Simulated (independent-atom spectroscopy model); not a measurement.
Simulated ion backscattering from a thin film (Rutherford cross sections with L'Ecuyer screening, mean atomic weights, no energy loss or resonances); ideal resolution, and atoms about as light as the ion give no peak. Conditions: 2 MeV ⁴He ions, scattering angle 170°.

**Question.** Which composition gives this spectrum?

| energy (keV) | relative intensity |
| --- | --- |
| 1741 | 15.1 |
| 1766 | 68.0 |
| 1848 | 100.0 |

In this model the signal per atom, relative to the largest, is 0.378 for the peak at 1741, 0.425 for the peak at 1766, 1.00 for the peak at 1848.

A. In₂Hg₃Te₄
B. In₂HgTe₄
C. In₂Hg₅Te₈
D. In₂Hg₂Te₅

**Answer.** C. Assignments: 1741 In, 1766 Te, 1848 Hg. Intensity over signal per atom gives In 15.1/0.378 ≈ 40, Te 68.0/0.425 ≈ 160, Hg 100.0/1.00 ≈ 100, in the ratio 2 : 8 : 5.
